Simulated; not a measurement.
Task: CeN (rock salt, Fm-3m) is relaxed with r²SCAN in a plane-wave PAW code. What lattice parameters of the conventional cell result?

Result: a = 5.081 Å.

These are the values of the symmetrised cell.

Task: Is it a metal or does it have a gap at this level?

Result: No gap at this level.

The first step of the workflow began from a Materials Project structure, measured or hypothetical; the Crystallography Open Database files this formula in space group No. 225, but the cells were not matched. Whether it is the stable phase at ambient conditions was not checked. The r²SCAN relaxation kept the symmetry of its start; whether a distortion lowers the energy is not shown. The final state is ferromagnetic, chosen from 3 collinear starts compared on coarse meshes (ties went to the first, and starts can fall back to one state), not a proven ground state. Caveat: open 4f shells can settle in a state that is not the lowest. Other orbital occupations within this spin state were not tried. No Hubbard U is applied. Spin–orbit coupling is left out wherever it is not named.

Potentials: the later of the program's two PAW sets.
